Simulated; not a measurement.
## MgSi: what symmetry allows forces and stress to be

```
CELL_PARAMETERS angstrom
5.05077 -1.48069 0.15634
5.05077 1.48069 0.15634
-1.43459 0.00000 4.50617
ATOMIC_POSITIONS crystal
Mg 0.90820 0.90820 0.71100
Mg 0.10162 0.10162 0.29450
Si 0.64918 0.64918 0.87407
Si 0.34101 0.34101 0.12042
```

Level of theory: DFT PBE, scalar-relativistic, plane waves, PAW.

Cutoff 420 eV; k points 14×14×10 on the computed 4-atom cell (Γ-centred); Gaussian smearing, width 0.10 eV; no spin polarisation.

This distorted cell has space group Cm, with 2 operations.

Q: Without a calculation: in which directions can each atom feel a force?

A: A force must be left unchanged by every operation that keeps its atom in place, so it lies in the space that those operations leave fixed. Atoms that the group maps onto each other feel forces of one size.
```
atom site symmetry operations at the site equivalent to atom allowed force (Cartesian)
 Mg1              m                       2                   1  in the plane normal to (0.00, 1.00, 0.00)
 Mg2              m                       2                   2  in the plane normal to (0.00, 1.00, 0.00)
 Si3              m                       2                   3  in the plane normal to (0.00, 1.00, 0.00)
 Si4              m                       2                   4  in the plane normal to (0.00, 1.00, 0.00)
```

That leaves 8 independent force components of 12, tied by 2 conditions that the forces sum to zero, so 6 remain. A relaxation in this cell that keeps the symmetry moves the atoms in these directions alone.

Q: And the stress tensor?

A: It must be invariant under the point group, which leaves 4 independent components: yz, xy vanish.

Q: Do the computed values obey this?

A: Yes. Forces (eV/Å):
```
Mg1 -0.249  0.000 -1.187
Mg2 -0.335  0.000  1.307
Si3  0.420  0.000 -1.278
Si4  0.164  0.000  1.159
```

Stress (GPa, compression positive, xx yy zz yz xz xy): 8.08 7.94 3.56 0.00 -1.72 0.00. The program imposes the same operations on density, forces and stress, so this confirms the analysis and is no independent test of the calculation.

The PBE single point behind this (4 atoms in its input) needed 35 s of wall time on one thread (processor not recorded). The program was a development build.
